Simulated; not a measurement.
BePt (nearly CsCl type, space group No. 123), a = b = 2.7725 Å, c = 2.9211 Å, α = β = γ = 90.00°.

This is the PBEsol-relaxed structure.

Question: All from PBEsol in a plane-wave PAW code, unless another level is named. Estimate the density of states at the Fermi level.

Answer: 0.21 states/eV per atom (mean over ±0.08 eV).

Question: What about the formation energy from the elements (no fitted shifts)?

Answer: -0.77 eV/atom.

Question: Next, the gap with spin–orbit coupling?

Answer: none (metallic).

Space group P4/mmm (nearly CsCl type). The cell is a constructed one: a structure type filled with these elements; neither database checked (COD, Materials Project) lists it. Whether it is the stable phase at ambient conditions was not checked. The cell is the CsCl type (Pm-3m) stretched along c; the stress nearly vanishes along both axes, so the stretch is a result of the relaxation at this level, not a remainder of an unfinished one. Symmetry was held in the PBEsol relaxation; of distortions, only those at the zone centre were tested. No spin polarisation was allowed. Axis ratios of metals converge slowly with the k-mesh, so a and c are less sure than the volume. The references are the lowest solids computed at this level, not always the standard phases. Scalar-relativistic: spin–orbit coupling is off unless named, which matters more the heavier the elements.

Potentials: the earlier of the program's two PAW sets. The files were generated under PBE; for other functionals the program regenerates the frozen cores, and for LDA and PBEsol the local potential too.
